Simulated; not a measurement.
Ta5Si3 in space group I4/mcm (No. 140; Ta on 16l, Ta on 4c, Si on 8h, Si on 4a) under volume change, PBEsol (plane waves, PAW), shape and atoms relaxed at each volume.

| V (Å³/atom) | E − E(relaxed) (meV/atom) | P (GPa) |
|---|---|---|
| 14.209 | 106.1 | 26.21 |
| 14.678 | (withheld) | (withheld) |
| 15.146 | 10.6 | 7.42 |
| 15.615 | 0.0 | 0.00 |
| 16.083 | 9.5 | -6.35 |
| 16.552 | (withheld) | (withheld) |
| 17.020 | 77.7 | -16.43 |

Problem. Complete the blanks.

Solution. 
- 16.552, E − E(relaxed) (meV/atom): 36.3
- 16.552, P (GPa): -11.79
- 14.678, E − E(relaxed) (meV/atom): 44.6
- 14.678, P (GPa): 16.09

Problem. What does a third-order Birch–Murnaghan fit give for V₀, B₀ and B′?

Solution. V₀ = 15.61 Å³/atom, B₀ = 228 GPa, B′ = 4.2.

The first step of the workflow began from a Materials Project structure, measured or hypothetical; the Crystallography Open Database files this formula in space group No. 140, but the cells were not matched. Whether it is the stable phase at ambient conditions was not checked. The cell was relaxed with PBEsol under the symmetry of its start; whether a distortion lowers the energy is not shown. No spin polarisation was allowed. Spin–orbit coupling is left out wherever it is not named.

Potentials: the later of the program's two PAW sets.
